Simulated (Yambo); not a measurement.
Yambo run on SiC (space group P3m1, No. 156). The wavefunctions are PBEsol (pw.x of Quantum ESPRESSO, ONCV potentials, no spin-orbit coupling) ones on a 6×6×1 mesh (20 occupied bands); a = b = 3.0765 Å, c = 12.5837 Å, α = β = 90.00°, γ = 120.00°.

Yambo input:

```
rim_cut
HF_and_locXC
RandQpts= 1000000
RandGvec= 1 Ry
EXXRLvcs= 82 Ry
VXCRLvcs= 328 Ry
% QPkrange
 1 | 1 | 20 | 21 |
 4 | 4 | 20 | 21 |
 7 | 7 | 20 | 21 |
%
```

k points by index: 1 = Γ, 4 = M, 7 = K.

Resulting energies as the program prints them:

```
#    K-point    Band    Eo [eV]    Ehf [eV]    Vxc [eV]    Vnlxc [eV]
#
    1    20    0.000000    -2.592526    -14.83964    -17.43216
    1    21    5.027862    10.21945    -12.17538    -6.983799
    4    20    -1.388545    -4.531793    -14.21758    -17.36083
    4    21    1.838570    6.068290    -11.00175    -6.772034
    7    20    -2.423153    -5.765873    -13.60441    -16.94713
    7    21    2.839039    7.393247    -10.51076    -5.956549
```
Exchange alone, without screening.

Geometry of the Materials Project entry, not relaxed at this level.

This is not the ordinary phase of the substance.
